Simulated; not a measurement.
Sb2Te3:
Space group R-3m, hexagonal axes (No. 166); a = b = 4.3062 Å, c = 31.8387 Å, α = β = 90.00°, γ = 120.00°

```tsv
atom	site	symmetry	x	y	z
Sb	6c	3m	0.0000	0.0000	0.3958
Te	3a	-3m	0.0000	0.0000	0.0000
Te	6c	3m	0.0000	0.0000	0.2178
```
(The calculation used a cell of 5 atoms; values per cell refer to that cell.)

Relaxed at zero pressure with the unnamed program at the r²SCAN level (PAW).

Question: The volume is lowered by 3 % and shape and atoms relax at that volume. What pressure results, and how do the axes share the change?

Answer: 0.7 GPa; a -0.4 %, b -0.4 %, c -2.1 %; the energy rises by 2 meV/atom.

Question: The gap sampled on the k-mesh is 0.47 eV before. And after?

Answer: 0.34 eV.

Question: Give the new structure.

Answer: 
Space group R-3m, hexagonal axes (No. 166); a = b = 4.2874 Å, c = 31.1550 Å, α = β = 90.00°, γ = 120.00°

```
atom  site  symmetry       x       y       z
----  ----  --------  ------  ------  ------
Sb      6c        3m  0.0000  0.0000  0.3969
Te      3a       -3m  0.0000  0.0000  0.0000
Te      6c        3m  0.0000  0.0000  0.2153
```

The phase is kept; no other phase was compared at this pressure.

Symmetry was held in the r²SCAN relaxation. Spin–orbit coupling is left out wherever it is not named.

Potentials: the later of the program's two PAW sets.
